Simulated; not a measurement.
Values for one crystal, relaxed and computed with DFT-PBEsol with PAW potentials; other levels are named.

* **Volume per atom**: 19.91 Å³
* **Electronic character**: metallic (no gap)
* **Density of states at the Fermi level**: 0.52 states/eV per atom (mean over ±0.08 eV)
* **Bulk modulus (Birch–Murnaghan fit)**: 118 GPa
* **Pressure derivative B′**: 5.3
* **Formation energy from the elements (no fitted shifts)**: -28 kJ/mol of atoms

Question: Pick the material that matches.
(A) BiTe, rock salt
(B) NiGe, CsCl type
(C) TePd, Cmcm (Te on 4c, Pd on 4c)
(D) TaAs, CsCl type

Answer: C, TePd, Cmcm (Te on 4c, Pd on 4c)

The start of the workflow was typed in or built on a structure type; neither database checked (COD, Materials Project) lists it. COD files the formula under space group No. 194, so this cell is another polymorph or a model. Whether it is the stable phase at ambient conditions was not checked. Symmetry was held in the PBEsol relaxation; whether a distortion lowers the energy is not shown. No spin polarisation was allowed. The references are the lowest solids computed at this level, not always the standard phases. Scalar-relativistic: spin–orbit coupling is off unless named, which matters more the heavier the elements.

Potentials: the earlier of the program's two PAW sets. The files were generated under PBE; for other functionals the program regenerates the frozen cores, and for LDA and PBEsol the local potential too.
